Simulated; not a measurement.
YbSi$_{2}$Rh$_{2}$:
```xyz
5
Lattice="-2.0212 2.0212 4.9684 2.0212 -2.0212 4.9684 2.0212 2.0212 -4.9684" Properties=species:S:1:pos:R:3 pbc="T T T"
Yb     0.0000     0.0000     0.0000
Si     0.0000     0.0000     6.2025
Si     0.0000     0.0000     3.7344
Rh     2.0212     0.0000     2.4842
Rh     0.0000     2.0212     2.4842
```

Relaxed with r²SCAN.

### Question
Map the valence electron density (e/Å³), cut off at 2 on the plane through (0.000, 0.000, 0.000) spanned by u = [1, 1, 0] and v = [1, 0, 1] in lattice vectors, from r²SCAN (plane waves, PAW).

### Answer
x is the fraction of u, y of v (the angle between them is 90°; rows are the nearest grid lines); atoms in the plane: Yb at (0.00, 0.00), Si at (0.62, 0.00), Si at (0.38, 0.00), Rh at (0.75, 0.50), Rh at (0.25, 0.50).
```
y \ x  0.000  0.100  0.175  0.275  0.375  0.450  0.550  0.625  0.725  0.825  0.900   1.00
-----  -----  -----  -----  -----  -----  -----  -----  -----  -----  -----  -----  -----
1.00    2.00  0.591  0.095  0.311  0.035  0.450  0.450  0.035  0.311  0.095  0.591   2.00
0.900   2.00  0.393  0.111  0.334  0.193  0.411  0.410  0.193  0.334  0.111  0.394   2.00
0.850   2.00  0.263  0.137  0.363  0.354  0.355  0.356  0.354  0.363  0.137  0.263   2.00
0.750  0.541  0.146  0.264  0.696  0.397  0.217  0.217  0.397  0.696  0.264  0.146  0.541
0.700  0.191  0.143  0.451   1.60  0.343  0.166  0.166  0.343   1.60  0.451  0.144  0.191
0.600  0.074  0.165   1.48   2.00  0.298  0.107  0.107  0.298   2.00   1.48  0.165  0.074
0.550  0.069  0.177   2.00   2.00  0.299  0.096  0.096  0.299   2.00   2.00  0.177  0.069
0.450  0.069  0.177   2.00   2.00  0.299  0.096  0.096  0.299   2.00   2.00  0.177  0.069
0.400  0.074  0.165   1.48   2.00  0.298  0.107  0.107  0.298   2.00   1.48  0.165  0.074
0.300  0.191  0.144  0.451   1.60  0.343  0.166  0.166  0.343   1.60  0.451  0.143  0.191
0.250  0.541  0.146  0.264  0.696  0.397  0.217  0.217  0.397  0.696  0.264  0.146  0.541
0.150   2.00  0.263  0.137  0.363  0.354  0.356  0.355  0.354  0.363  0.137  0.263   2.00
0.100   2.00  0.394  0.111  0.334  0.193  0.410  0.411  0.193  0.334  0.111  0.393   2.00
0.000   2.00  0.591  0.095  0.311  0.035  0.450  0.450  0.035  0.311  0.095  0.591   2.00
```

The density is the valence pseudo-density with augmentation charge, so density and ELF within about 1 Å of a nucleus are not all-electron values.

Space group I4/mmm. The workflow started from a Materials Project entry (that database holds measured and hypothetical structures alike); the Crystallography Open Database copy checked does not list it. Its standing as an ambient phase is unchecked. The r²SCAN relaxation kept the symmetry of its start; whether a distortion lowers the energy is not shown. No spin polarisation was allowed. The 4f shell is in the valence. No Hubbard U is applied. Scalar-relativistic: spin–orbit coupling is off unless named, which matters more the heavier the elements.

Potentials: the later of the program's two PAW sets.
